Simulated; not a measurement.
BeO (wurtzite), relaxed and computed with several functionals (plane waves, PAW).

| functional | a (Å) | c (Å) | V (Å³/atom) | gap (eV) | B₀ by P(V) fit (GPa) |
|---|---|---|---|---|---|
| r²SCAN | 2.690 | 4.369 | 6.85 | 8.55 | 225 |
| HSE06 | 2.686 | 4.359 | 6.81 | 9.64 | 228 |
| PBE | 2.712 | 4.404 | 7.01 | 7.46 | 209 |
| LDA | 2.665 | 4.329 | 6.66 | 7.94 | 232 |
| PBEsol | 2.693 | 4.373 | 6.86 | 7.51 | 218 |

All cells were relaxed under the symmetry of their starts (and spin orders); stability against distortions was not tested throughout.

Potentials: the earlier of the program's two PAW sets. The files were generated under PBE; for other functionals the program regenerates the frozen cores, and for LDA and PBEsol the local potential too.

The program is a plane-wave DFT code.
